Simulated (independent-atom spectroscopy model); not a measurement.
Simulated ion backscattering from a thin film (Rutherford cross sections with L'Ecuyer screening, mean atomic weights, no energy loss or resonances); ideal resolution, and atoms about as light as the ion give no peak. Conditions: 1 MeV ⁴He ions, scattering angle 120°.

Q: Every element of the compound shows at least one peak. Which elements are present, and in what ratio?

```csv
energy (keV),relative intensity
464,35.6
607,10.4
677,33.0
806,100.0
```

In this model the signal per atom, relative to the largest, is 0.0890 for the peak at 464, 0.209 for the peak at 607, 0.330 for the peak at 677, 1.00 for the peak at 806.

A: MgFe₂P₂O₈. Assignments: 464 O, 607 Mg, 677 P, 806 Fe. Intensity over signal per atom gives O 35.6/0.0890 ≈ 400, Mg 10.4/0.209 ≈ 50, P 33.0/0.330 ≈ 100, Fe 100.0/1.00 ≈ 100, in the ratio 8 : 1 : 2 : 2.
